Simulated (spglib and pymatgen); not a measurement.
Space group Pm-3m (No. 221); a = 3.6378 Å, b = 3.6378 Å, c = 3.6378 Å, α = 90.00°, β = 90.00°, γ = 90.00°

| atom | site | symmetry | x | y | z |
|---|---|---|---|---|---|
| Mg | 1a | m-3m | 0.0000 | 0.0000 | 0.0000 |
| Tl | 1b | m-3m | 0.5000 | 0.5000 | 0.5000 |

**Question.** Which lines does a powder of this crystal give with Co Kα radiation (λ = 1.79026 Å)?

**Answer.** Simulated powder pattern, Co Kα, λ = 1.79026 Å (kinematic, ideal powder, no thermal factors, no anomalous dispersion; the 30 strongest lines at most, above 1 %, up to 2θ = 90°):

| 2θ (°) | d (Å) | I/Imax (%) | hkl |
|---|---|---|---|
| 28.49 | 3.638 | 74 | (100) |
| 40.73 | 2.572 | 100 | (110) |
| 50.45 | 2.100 | 22 | (111) |
| 58.96 | 1.819 | 18 | (200) |
| 66.76 | 1.627 | 31 | (210) |
| 74.13 | 1.485 | 37 | (211) |
| 88.21 | 1.286 | 13 | (220) |

The structure is the DFT-relaxed one (GGA, GGA+U or r2SCAN) of Materials Project entry mp-11498. By spglib and pymatgen, symprec 0.01 Å.
